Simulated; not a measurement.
Input, command and steps of a relaxation.

```yaml
crystal:
  lattice:
    - [4.8068953774, 0.0, 0.0]
    - [0.0, 5.979281625, 0.0]
    - [0.0, 0.0, 5.0583604925]
  atoms:
    - { symbol: Cd, position: [0.0, 0.0, 0.67] }
    - { symbol: Cd, position: [0.5, 0.5, 0.33] }
    - { symbol: Ga, position: [0.0, 0.25, 0.167] }
    - { symbol: Ga, position: [0.0, 0.75, 0.167] }
    - { symbol: Ga, position: [0.5, 0.75, 0.833] }
    - { symbol: Ga, position: [0.5, 0.25, 0.833] }
    - { symbol: Ga, position: [0.5, 0.0, 0.33] }
    - { symbol: Ga, position: [0.0, 0.5, 0.67] }
basis:
  ecutwfc: 420
kpoints:
  mp_grid: { grid: [4, 4, 4] }
hamiltonian:
  xc: pbe
scf:
  occupations: { method: gaussian, width: 0.1 }
  lower_state_search: "off"
output:
  forces: true
  stress: true
  eigenvalues: true
relax:
  adjacent_minimum: "off"
  f_tol: 0.04
  max_steps: 70
  cell: { stress_tol: 0.4 }
```

```bash
dft run input.yaml --threads 1 --pin off --max-ram 2560MiB --backend cpu --events-out ev --progress --plain --runs-dir out
```

Level of theory: DFT PBE, scalar-relativistic, plane waves, PAW.

Of 7 frames 7 are shown, positions in Å and forces in eV/Å; the SCF threshold varies from step to step. Steps run on the plane waves of an earlier cell, with a Pulay correction in the pressure. The basis is chosen afresh for the last frame, the zero of the energies, and at times for earlier ones too; energy and pressure step there, also at an unchanged geometry.

```xyz
8
Lattice="4.8069 0.0000 0.0000 0.0000 5.9793 0.0000 0.0000 0.0000 5.0584" Properties=species:S:1:pos:R:3:forces:R:3 pbc="T T T" step=1 free_energy_over_end_meV_per_atom=60.60 pressure_GPa=7.35
Cd    0.0000    0.0000    3.3891    0.0000    0.0000   -0.0210
Cd    2.4034    2.9896    1.6693    0.0000    0.0000    0.0210
Ga    0.0000    1.4948    0.8447    0.0000    0.0032    0.0989
Ga    0.0000    4.4845    0.8447    0.0000   -0.0032    0.0989
Ga    2.4034    4.4845    4.2136    0.0000    0.0032   -0.0989
Ga    2.4034    1.4948    4.2136    0.0000   -0.0032   -0.0989
Ga    2.4034    0.0000    1.6693    0.0000    0.0000    0.0444
Ga    0.0000    2.9896    3.3891    0.0000    0.0000   -0.0444
8
Lattice="4.9380 0.0000 0.0000 0.0000 6.2731 0.0000 0.0000 0.0000 5.2817" Properties=species:S:1:pos:R:3:forces:R:3 pbc="T T T" step=2 free_energy_over_end_meV_per_atom=11.42 pressure_GPa=0.00
Cd    0.0000    0.0000    3.5438    0.0000    0.0000   -0.0109
Cd    2.4690    3.1365    1.7379    0.0000    0.0000    0.0109
Ga    0.0000    1.5687    0.8975    0.0000   -0.0246    0.0322
Ga    0.0000    4.7043    0.8975    0.0000    0.0246    0.0322
Ga    2.4690    4.7053    4.3842    0.0000   -0.0246   -0.0322
Ga    2.4690    1.5678    4.3842    0.0000    0.0246   -0.0322
Ga    2.4690    0.0000    1.7431    0.0000    0.0000    0.0399
Ga    0.0000    3.1365    3.5386    0.0000    0.0000   -0.0399
8
Lattice="4.8899 0.0000 0.0000 0.0000 6.3138 0.0000 0.0000 0.0000 5.3067" Properties=species:S:1:pos:R:3:forces:R:3 pbc="T T T" step=3 free_energy_over_end_meV_per_atom=9.38 pressure_GPa=-0.06
Cd    0.0000    0.0000    3.5634    0.0000    0.0000    0.0028
Cd    2.4450    3.1569    1.7433    0.0000    0.0000   -0.0028
Ga    0.0000    1.5739    0.9075    0.0000   -0.0275   -0.0026
Ga    0.0000    4.7399    0.9075    0.0000    0.0275   -0.0026
Ga    2.4450    4.7308    4.3992    0.0000   -0.0275    0.0026
Ga    2.4450    1.5830    4.3992    0.0000    0.0275    0.0026
Ga    2.4450    0.0000    1.7579    0.0000    0.0000   -0.0070
Ga    0.0000    3.1569    3.5488    0.0000    0.0000    0.0070
8
Lattice="4.6547 0.0000 0.0000 0.0000 6.5037 0.0000 0.0000 0.0000 5.4113" Properties=species:S:1:pos:R:3:forces:R:3 pbc="T T T" step=4 free_energy_over_end_meV_per_atom=4.53 pressure_GPa=0.01
Cd    0.0000    0.0000    3.6385    0.0000    0.0000    0.0847
Cd    2.3273    3.2518    1.7728    0.0000    0.0000   -0.0847
Ga    0.0000    1.5918    0.9262    0.0000   -0.0539   -0.0463
Ga    0.0000    4.9119    0.9262    0.0000    0.0539   -0.0463
Ga    2.3273    4.8436    4.4851    0.0000   -0.0539    0.0463
Ga    2.3273    1.6601    4.4851    0.0000    0.0539    0.0463
Ga    2.3273    0.0000    1.7771    0.0000    0.0000   -0.1623
Ga    0.0000    3.2518    3.6342    0.0000    0.0000    0.1623
8
Lattice="4.5766 0.0000 0.0000 0.0000 6.5818 0.0000 0.0000 0.0000 5.4377" Properties=species:S:1:pos:R:3:forces:R:3 pbc="T T T" step=5 free_energy_over_end_meV_per_atom=2.92 pressure_GPa=0.20
Cd    0.0000    0.0000    3.6671    0.0000    0.0000    0.0491
Cd    2.2883    3.2909    1.7707    0.0000    0.0000   -0.0491
Ga    0.0000    1.5854    0.9330    0.0000   -0.0390   -0.0204
Ga    0.0000    4.9964    0.9330    0.0000    0.0390   -0.0204
Ga    2.2883    4.8763    4.5047    0.0000   -0.0390    0.0204
Ga    2.2883    1.7055    4.5047    0.0000    0.0390    0.0204
Ga    2.2883    0.0000    1.7346    0.0000    0.0000   -0.1214
Ga    0.0000    3.2909    3.7032    0.0000    0.0000    0.1214
8
Lattice="4.5921 0.0000 0.0000 0.0000 6.6133 0.0000 0.0000 0.0000 5.4228" Properties=species:S:1:pos:R:3:forces:R:3 pbc="T T T" step=6 free_energy_over_end_meV_per_atom=1.39 pressure_GPa=0.00
Cd    0.0000    0.0000    3.6705    0.0000    0.0000   -0.0129
Cd    2.2960    3.3067    1.7523    0.0000    0.0000    0.0129
Ga    0.0000    1.5625    0.9411    0.0000    0.0083    0.0353
Ga    0.0000    5.0508    0.9411    0.0000   -0.0083    0.0353
Ga    2.2960    4.8692    4.4817    0.0000    0.0083   -0.0353
Ga    2.2960    1.7442    4.4817    0.0000   -0.0083   -0.0353
Ga    2.2960    0.0000    1.6501    0.0000    0.0000    0.0069
Ga    0.0000    3.3067    3.7728    0.0000    0.0000   -0.0069
8
Lattice="4.5921 0.0000 0.0000 0.0000 6.6133 0.0000 0.0000 0.0000 5.4228" Properties=species:S:1:pos:R:3:forces:R:3 pbc="T T T" step=7 free_energy_over_end_meV_per_atom=0.00 pressure_GPa=0.12
Cd    0.0000    0.0000    3.6705    0.0000    0.0000   -0.0129
Cd    2.2960    3.3067    1.7523    0.0000    0.0000    0.0129
Ga    0.0000    1.5625    0.9411    0.0000    0.0067    0.0347
Ga    0.0000    5.0508    0.9411    0.0000   -0.0067    0.0347
Ga    2.2960    4.8692    4.4817    0.0000    0.0067   -0.0347
Ga    2.2960    1.7442    4.4817    0.0000   -0.0067   -0.0347
Ga    2.2960    0.0000    1.6501    0.0000    0.0000    0.0055
Ga    0.0000    3.3067    3.7728    0.0000    0.0000   -0.0055
```

The start puts this composition into another compound's structure type, which needn't suit it. At the end the space group is Pmmn (tolerance 0.05 Å).

The k mesh is coarse.

The PBE cell relaxation behind this (8 atoms in its input) needed 4.6 min on one thread (processor not recorded). The program was a development build.
